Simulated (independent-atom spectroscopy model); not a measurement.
## X-ray reflectivity of IrO₂ / CaF₂ / Au / GaAs

Model calculation of the specular X-ray reflectivity by Parratt recursion with Névot-Croce roughness and Henke factors; no beam divergence or background; θ is the grazing angle of incidence, not 2θ. Photon energy 10000 eV; layers from the top.

```
layer  density (g/cm³)  thickness (nm)  roughness of its top (nm)
 IrO₂            10.94            5.73                        0.5
 CaF₂             3.01            18.6                       0.76
   Au            17.47            2.93                       0.94
 GaAs             5.32       substrate                       0.45
```

```tsv
θ (°)	log₁₀ R
0.08	-0.01
0.11	-0.02
0.14	-0.03
0.17	-0.03
0.2	-0.05
0.23	-0.13
0.26	-0.10
0.29	-0.13
0.32	-0.44
0.35	-0.74
0.38	-0.32
0.41	-0.42
0.44	-1.03
0.47	-1.63
0.5	-0.84
0.53	-0.86
0.56	-1.33
0.59	-2.21
0.62	-1.57
0.65	-1.48
0.68	-1.82
0.71	-2.17
0.74	-1.92
0.77	-1.93
0.8	-2.42
0.83	-3.02
0.86	-2.29
0.89	-2.16
0.92	-2.48
0.95	-3.86
0.98	-3.04
1.01	-2.60
1.04	-2.73
1.07	-3.43
1.1	-4.09
1.13	-3.22
1.16	-3.21
1.19	-3.83
1.22	-4.81
1.25	-3.68
```

The reflectivity stays below one half from 0.32° on. Away from its ends the grid shows 9 minima deeper than 0.02 in log₁₀ R, and log₁₀ R is -3.7 at 1.25°.
